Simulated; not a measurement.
A starting guess for Hf$_{3}$Ge:

```xyz
4
Lattice="0.0000 3.7376 3.7376 3.7376 0.0000 3.7376 3.7376 3.7376 0.0000" Properties=species:S:1:pos:R:3 pbc="T T T"
Ge     0.0000     0.0000     0.0000
Hf     3.7376     3.7376     3.7376
Hf     1.8688     1.8688     1.8688
Hf     5.6065     5.6065     5.6065
```

### Question
What pressure does plane-wave PAW PBEsol find here?

### Answer
-19.4 GPa.

### Question
Cell and atoms are relaxed under the start's symmetry. What changes?

### Answer
The volume shrinks by 26.6 % and the energy changes by -542 meV/atom; space group Fm-3m. Structure at the end of this first relaxation, on a coarse k-mesh:
```xyz
4
Lattice="0.0000 3.3714 3.3714 3.3714 0.0000 3.3714 3.3714 3.3714 0.0000" Properties=species:S:1:pos:R:3 pbc="T T T"
Ge     0.0000     0.0000     0.0000
Hf     3.3714     3.3714     3.3714
Hf     1.6857     1.6857     1.6857
Hf     5.0571     5.0571     5.0571
```

A made-up cell: these elements were put on the sites of a structure type; neither database checked (COD, Materials Project) lists it. Whether it is the stable phase at ambient conditions was not checked. The PBEsol relaxation kept the symmetry of its start; its stability against distortions is not shown here. The run is not spin-polarised. Scalar-relativistic: spin–orbit coupling is off unless named, which matters more the heavier the elements.

Potentials: the later of the program's two PAW sets.
